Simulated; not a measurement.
The relaxed structure here is a generated cell of Pb: the first start was made by a random draw of sites in a space group, and the end was not matched to a known phase here, so it may be hypothetical. Known forms of Pb include space group No. 225.

The end point of a relaxation of Pb. These are r2SCAN (plane waves to 500 eV, PAW, scalar-relativistic) values and carry that method's errors.

```
CELL_PARAMETERS angstrom
      5.38318     0.00000     0.00000
     -2.69159     4.66197     0.00000
      0.00000     0.00000     3.19297
ATOMIC_POSITIONS crystal
  Pb 0.33333 0.66667 0.50000
  Pb 0.66667 0.33333 0.50000
```

Q: Find the space group and the Wyckoff positions (tolerance 0.01 Å).

A: Space group P6/mmm (No. 191); a = b = 5.383 Å, c = 3.193 Å, α = β = 90.00°, γ = 120.00°

| atom | site | symmetry | x | y | z |
|---|---|---|---|---|---|
| Pb | 2d | -6m2 | 0.3333 | 0.6667 | 0.5000 |

Q: Give the shortest distances between elements (the closest pairs, up to four, under 3.6 Å).

A: Pb–Pb 3.11 Å.

| Quantity | Value |
|---|---|
| Volume per atom | 40.07 Å³ |
| Density | 8.59 g/cm³ |
| Band gap | no gap (metallic) |
| Density of states at the Fermi level | about 0.48 states/eV/atom (0.05 eV Fermi–Dirac broadening, 10×10×15 k-mesh) |

No spin polarisation in the result.

The run could not lose the symmetry of its start, so the end can be a saddle point.
